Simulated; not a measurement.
A starting guess for Si2Mo:

```xyz
6
Lattice="0.0000 4.0835 4.2234 2.3709 0.0000 4.2234 2.3709 4.0835 0.0000" Properties=species:S:1:pos:R:3 pbc="T T T"
Si     2.3709     5.4188     4.2234
Si     2.3709     2.7482     4.2234
Si     3.5564     4.7899     6.3352
Si     3.5564     7.4605     6.3352
Mo     0.0000     0.0000     0.0000
Mo     1.1855     2.0417     2.1117
```

Question: What pressure and largest force component does PBE (plane waves, PAW) find here?

Answer: 0.3 GPa and 0.02 eV/Å.

Question: Cell and atoms are relaxed under the start's symmetry. What changes?

Answer: The volume shrinks by 0.6 % and the energy changes by -19 meV/atom; space group Fddd. Structure at the end of this first relaxation, on a coarse k-mesh:
```xyz
6
Lattice="0.0000 4.0286 4.3782 2.3045 0.0000 4.3782 2.3045 4.0286 0.0000" Properties=species:S:1:pos:R:3 pbc="T T T"
Si     2.3045     5.3461     4.3782
Si     2.3045     2.7110     4.3782
Si     3.4567     4.7253     6.5672
Si     3.4567     7.3604     6.5672
Mo     0.0000     0.0000     0.0000
Mo     1.1522     2.0143     2.1891
```

A made-up cell: these elements were put on the sites of a structure type; neither database checked (COD, Materials Project) lists it. It is not the phase usual at ambient conditions (space group No. 139). The cell was relaxed with PBE under the symmetry of its start; its stability against distortions is not shown here. No spin polarisation was allowed.

Potentials: the later of the program's two PAW sets.
